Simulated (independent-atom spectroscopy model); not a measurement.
CaClF: electron backscattering and penetration

Material: CaClF, density 3.037 g/cm³ (from a cell in the Crystallography Open Database). Monte Carlo simulation with 6000 electron tracks, free-atom Dirac elastic cross sections and the Joy-Luo stopping power; no straggling, secondaries or channelling.

Beam tilt 60° from the normal.

| beam (keV) | backscatter coefficient | mean exit energy / beam energy | depth holding 99 % of tracks (nm) | median deposition depth (nm) | radius holding 90 % of exits (nm) |
| --- | --- | --- | --- | --- | --- |
| 20 | 0.42 | 0.74 | 2600 | 710 | 1800 |
| 25 | 0.41 | 0.74 | 3800 | 1000 | 2700 |
| 30 | 0.41 | 0.73 | 5200 | 1400 | 3600 |

Run: 1.6 s of CPU time on 1 thread of Intel(R) Xeon(R) Processor @ 2.60GHz (shared host), peak memory 0.87 GiB.
